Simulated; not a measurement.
# NbW2: course of a relaxation

The calculation used an electronic-structure code, DFT PBEsol, scalar-relativistic, plane waves, PAW. (420 eV cutoff, 14×14×14 k-mesh, Gaussian smearing of 0.10 eV, no spin polarisation)

What was changed: 2 of 3 Nb sites taken by W, cell and atoms relaxed.

Spin–orbit coupling is left out, which can shift energies with elements as heavy as these.

Command:

```bash
dft run input.yaml --threads 1 --pin off --max-ram 2560MiB --backend cpu --events-out ev --progress --plain --runs-dir out
```

Input:

```yaml
crystal:
  lattice:
    - [0.0, 0.0, -3.1936269598]
    - [-3.1936269598, 0.0, 0.0]
    - [1.5968134799, 4.7904404397, 1.5968134799]
  atoms:
    - { symbol: Nb, position: [0.6666666667, 0.6666666667, 0.3333333333] }
    - { symbol: W, position: [0.0, 0.0, 0.0] }
    - { symbol: W, position: [0.3333333333, 0.3333333333, 0.6666666667] }
basis:
  ecutwfc: 420
kpoints:
  mp_grid: { grid: [14, 14, 14] }
hamiltonian:
  xc: pbesol
scf:
  occupations: { method: gaussian, width: 0.1 }
output:
  forces: true
  stress: true
  eigenvalues: true
relax:
  adjacent_minimum: "off"
  f_tol: 0.015
  max_steps: 60
  cell: { stress_tol: 0.15 }
```

F is the free energy. Steps run on the plane waves of an earlier cell, but the last one, and at times one on the way, on a freshly chosen basis, so a repeated geometry can differ a little in energy.

At step 2 the energy rises: a step can overshoot before the optimiser corrects it.

Steps:

| step | F − F(1) (eV) | largest force component (eV/Å) | V (Å³/atom) | P (GPa) |
| --- | --- | --- | --- | --- |
| 1 | 0.0000 | 0.836 | 16.286 | -1.67 |
| 2 | 0.1915 | 2.627 | 15.897 | 8.96 |
| 3 | -0.0258 | 0.102 | 16.265 | -0.89 |
| 4 | -0.0249 | 0.124 | 16.207 | 0.22 |
| 5 | -0.0276 | 0.013 | 16.185 | 0.50 |
| 6 | -0.0277 | 0.000 | 16.216 | -0.02 |
| 7 | -0.0277 | 0.000 | 16.216 | -0.02 |

Relaxed structure:

```
CELL_PARAMETERS angstrom
0.00000 0.00000 -3.18361
-3.18361 0.00000 0.00000
1.59181 4.79995 1.59181
ATOMIC_POSITIONS crystal
Nb 0.66667 0.66667 0.33333
W 0.99675 0.99675 0.99350
W 0.33658 0.33658 0.67317
```

Symmetry: I4/mmm, No. 139, tetragonal system. Conventional cell: a = 3.184 Å, b = 3.184 Å, c = 9.600 Å, α = 90.00°, β = 90.00°, γ = 90.00°. Nb (site symmetry 4/mmm) is surrounded by 10 W at 2.78 to 3.17 Å and 4 Nb at 3.18 Å. W (site symmetry 4mm) has 4 W at 2.73 Å and 4 Nb at 2.78 Å as nearest neighbours.

The run converged. The run took 110 s on 1 thread of AMD EPYC 7R43 64-Core Processor (Zen 3), with other jobs on the host, peak memory 0.59 GiB.